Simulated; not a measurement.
hypothetical WSi2 (space group Fddd)

```xyz
6
Lattice="0.0000 3.9741 4.4866 2.2955 0.0000 4.4866 2.2955 3.9741 0.0000" Properties=species:S:1:pos:R:3 pbc="T T T"
Si     2.2955     5.2737     4.4866
Si     2.2955     2.6744     4.4866
Si     3.4433     4.6614     6.7299
Si     3.4433     7.2608     6.7299
W      0.0000     0.0000     0.0000
W      1.1478     1.9870     2.2433
```

Method: PBE (plane waves to 420 eV, PAW, scalar-relativistic). DFPT wavenumbers on a 14×14×14 k mesh, in cm⁻¹ and rounded to 5; i marks imaginary ones, q is in fractions of the reciprocal vectors of the cell shown, and the three acoustic modes at Γ are left out. The program warned that its band solver left a few bands short of their tolerance. Spin-orbit coupling is left out, though W is heavy. WSi2 is run without spin polarisation. WSi2 was placed on the given prototype; in this space group it isn't among the measured cells at hand, so it is a hypothetical phase, unless it forms under other conditions; the measured ambient cells at hand have space group No. 139. WSi2 was relaxed with its symmetry unable to fall.

**Question.** Is the structure dynamically stable at Γ, L = (0.5, 0.0, 0.0), Z = (0.5, 0.5, 0.0), Y = (0.5, 0.0, 0.5)?

**Answer.** No imaginary mode at these points (lowest 100 cm⁻¹ at Z = (0.5, 0.5, 0.0)); other wave vectors were not tested.

**Question.** Predict the phonon wavenumbers at Γ, L = (0.5, 0.0, 0.0), Z = (0.5, 0.5, 0.0), Y = (0.5, 0.0, 0.5).

**Answer.** 
| q | wavenumbers (cm⁻¹) |
|---|---|
| Γ | 155, 165, 175, 180, 225, 235, 255, 290, 325, 330, 345, 355, 365, 375, 390 |
| L = (0.5, 0.0, 0.0) | 105, 125, 135, 160, 165, 180, 200, 250, 250, 270, 285, 320, 335, 345, 355, 360, 405, 410 |
| Z = (0.5, 0.5, 0.0) | 100 (×2), 105 (×2), 145 (×2), 235 (×2), 275 (×2), 305 (×2), 320 (×2), 380 (×2), 395 (×2) |
| Y = (0.5, 0.0, 0.5) | 120 (×2), 140 (×2), 155 (×2), 185 (×2), 245 (×2), 300 (×2), 355 (×2), 360 (×2), 380 (×2) |
